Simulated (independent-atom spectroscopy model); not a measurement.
**X-ray reflectivity of NbN / Si**

Model calculation of the specular X-ray reflectivity by Parratt recursion with Névot-Croce roughness and Henke factors; no beam divergence or background; θ is the grazing angle of incidence, not 2θ. Photon energy 8047.8 eV; layers from the top.

| layer | density (g/cm³) | thickness (nm) | roughness of its top (nm) |
| --- | --- | --- | --- |
| NbN | 8.01 | 5.24 | 0.73 |
| Si | 2.33 | substrate | 0.38 |

| θ (°) | log₁₀ R |
| --- | --- |
| 0.1 | -0.01 |
| 0.15 | -0.02 |
| 0.2 | -0.04 |
| 0.25 | -0.17 |
| 0.3 | -0.31 |
| 0.35 | -0.45 |
| 0.4 | -0.61 |
| 0.45 | -0.78 |
| 0.5 | -0.96 |
| 0.55 | -1.16 |
| 0.6 | -1.39 |
| 0.65 | -1.64 |
| 0.7 | -1.92 |
| 0.75 | -2.24 |
| 0.8 | -2.64 |
| 0.85 | -3.18 |
| 0.9 | -4.11 |
| 0.95 | -4.56 |
| 1 | -3.71 |
| 1.05 | -3.40 |
| 1.1 | -3.25 |
| 1.15 | -3.20 |
| 1.2 | -3.20 |
| 1.25 | -3.24 |
| 1.3 | -3.31 |
| 1.35 | -3.42 |
| 1.4 | -3.55 |
| 1.45 | -3.72 |
| 1.5 | -3.92 |
| 1.55 | -4.17 |
| 1.6 | -4.45 |
| 1.65 | -4.75 |
| 1.7 | -5.00 |
| 1.75 | -5.05 |
| 1.8 | -4.95 |
| 1.85 | -4.84 |
| 1.9 | -4.77 |
| 1.95 | -4.73 |
| 2 | -4.73 |
| 2.05 | -4.76 |

The reflectivity stays below one half from 0.3° on. Away from its ends the grid shows 2 minima deeper than 0.02 in log₁₀ R, and log₁₀ R is -4.8 at 2.05°.
